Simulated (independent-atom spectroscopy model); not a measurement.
Simulated: angle-resolved photoelectron peak ratio of a uniform film on a substrate, with effective attenuation lengths from TPP-2M inelastic mean free paths (nominal band gaps) corrected for elastic scattering by the single-scattering albedo, Dirac-Hartree-Slater cross sections, magic-angle geometry in the dipole approximation. Angles are from the surface normal. Film BN (1.9 g/cm³) on InP (4.81 g/cm³), photon energy 1486.7 eV, peaks N 1s (film) and In 3d5/2 (substrate).

Attenuation lengths: 2.89 nm for the film peak in the film, 2.79 nm for the substrate peak in the film and 1.98 nm in the substrate.

Question: The model is R = R∞·[1 − exp(−d/(L_f cos θ))]/exp(−d/(L_s cos θ)), with L_f and L_s the lengths of the film and substrate peaks in the film, and R∞ = 0.4645 the ratio of the two bulk signals. How thick is the film?

| emission angle (°) | film/substrate ratio |
| --- | --- |
| 0 | 1.60 |
| 10 | 1.65 |
| 20 | 1.81 |
| 30 | 2.15 |
| 40 | 2.81 |
| 45 | 3.40 |
| 50 | 4.32 |
| 55 | 5.89 |

Answer: d = 4.2 nm. At normal emission 1 − exp(−d/L_f) = 0.767 and exp(−d/L_s) = 0.222, which gives R ≈ 1.60.
